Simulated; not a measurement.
An input:

Input:
```yaml
crystal:
  lattice:
    - [1.2295287322, -2.1291056281, 0.0]
    - [1.2295287322, 2.1291056281, 0.0]
    - [0.0, 0.0, 7.4343046069]
  atoms:
    - { symbol: C, position: [0.5833350077, 0.4166649923, 0.7500734444] }
    - { symbol: C, position: [0.4166649923, 0.5833350077, 0.2499265556] }
    - { symbol: C, position: [0.9166649923, 0.0833350077, 0.7500734444] }
    - { symbol: C, position: [0.0833350077, 0.9166649923, 0.2499265556] }
kpoints:
  mp_grid: { grid: [19, 19, 6] }
  band_path:
    path:
      - [[0.0, 0.0, 0.0], [-0.5, 0.5, 0.0], [-0.3333725254, 0.6666274746, 0.0]]  # Γ-Y-C_0
      - [[0.3333725254, 0.3333725254, 0.0], [0.0, 0.0, 0.0], [0.0, 0.0, 0.5], [0.3333725254, 0.3333725254, 0.5]]  # Σ_0-Γ-Z-A_0
      - [[-0.3333725254, 0.6666274746, 0.5], [-0.5, 0.5, 0.5], [-0.5, 0.5, 0.0]]  # E_0-T-Y
      - [[0.0, 0.0, 0.0], [0.0, 0.5, 0.0], [0.0, 0.5, 0.5], [0.0, 0.0, 0.5], [-0.5, 0.5, 0.5]]  # Γ-S-R-Z-T
    npoints: 10
basis: { xc_grid: 2 }
hamiltonian:
  xc: pbesol
  pseudopotentials: { kind: paw }
scf:
  n_extra_bands: 8
  convergence: { dr2_threshold: 0.0000000001 }
  occupations: { method: gaussian, width: 0.05 }
checkpoint: { write: metal.run }
output:
  forces: true
  stress: true
  eigenvalues: true
  cutoff_correction: 700 eV
  dos:
    e_range: [-15.0, 12.0]
    de: 0.05
    nscf_kmesh: { grid: [29, 29, 9] }
    projected: { site_lists: { cell: [C] } }
```

### Question
How many symmetry operations and irreducible k-points will the run report?

### Answer
8 operations, 400 of 2166 k-points.

### Question
With a cutoff of 420 eV, how many plane waves at Γ?

### Answer
727.

It took about 60 core-seconds (a rough figure) on shared server cores.

Space group Fmmm. The workflow started from a Materials Project entry (that database holds measured and hypothetical structures alike); the Crystallography Open Database files this formula in space group No. 69, but the cells were not matched. It is not the phase usual at ambient conditions (space group No. 194, 227). The PBEsol relaxation kept the symmetry of its start; whether a distortion lowers the energy is not shown. A crystal of weakly bound layers computed without a dispersion correction: the cell and the soft elastic constants depend strongly on that. Point labels and valley counts follow the cell and symmetry of the run, lower than the named group.

Potentials: the later of the program's two PAW sets.

The program is a plane-wave DFT code.
